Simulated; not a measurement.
**Property card for two-dimensional NiO₂**

NiO2:
```yaml
crystal:
  lattice:
    - [4.33652, 0.00000, 0.00000]
    - [0.00000, 4.37427, 0.00000]
    - [0.00000, 0.00000, 28.00000]
  atoms:
    - { symbol: Ni, position: [0.00000, 0.00000, 0.50000] }
    - { symbol: Ni, position: [0.50000, 0.50000, 0.50000] }
    - { symbol: O, position: [0.10388, 0.39316, 0.48561] }
    - { symbol: O, position: [0.89612, 0.60684, 0.51439] }
    - { symbol: O, position: [0.39612, 0.89316, 0.48561] }
    - { symbol: O, position: [0.60388, 0.10684, 0.51439] }
```
The layer is periodic in x and y and isolated along z.

Method: the unnamed program at the r²SCAN+D4 level (PAW). Lattice and atoms are relaxed at this level; other levels are named.

### Structure

```
Quantity                                                  Value
-------------------------------------  ------------------------
In-plane lattice                       a = 4.337 Å, b = 4.374 Å
Distance between the outermost nuclei                    0.81 Å
```

### Electronic structure

```
Property                                                                                                           Result
-------------------------------------------  ----------------------------------------------------------------------------
Band gap                                                                                               0.91 eV (indirect)
Valence-band maximum                                                                                                 at Γ
Conduction-band minimum                                                                                              at S
Ionisation potential (Kohn–Sham)                                                                                  5.33 eV
Electron affinity (Kohn–Sham)                                                                                     4.42 eV
Electron effective mass, in the valley at S  band 1: 3.5 along x, 1.4 along y (mₑ); band 2: 3.5 along x, 1.4 along y (mₑ)
Hole effective mass, in the valley at Γ                                                     1.8 along x, 1.7 along y (mₑ)
HSE06 gap on the r²SCAN+D4 cell                                                                                   3.37 eV
HSE06 ionisation potential                                                                                        6.54 eV
```

### Charges

```
Item                         Value
-------------  -------------------
Bader charges  Ni +1.12, O -0.56 e
```

Space group P2_1/c (puckered pentagonal (PdSe2)-type). The layer was typed in or built on a layer type; whether it exists free-standing was not checked. Symmetry was held in the r²SCAN+D4 relaxation; its stability against distortions is not shown here. The run is not spin-polarised. No Hubbard U is applied.

Potentials: the later of the program's two PAW sets.
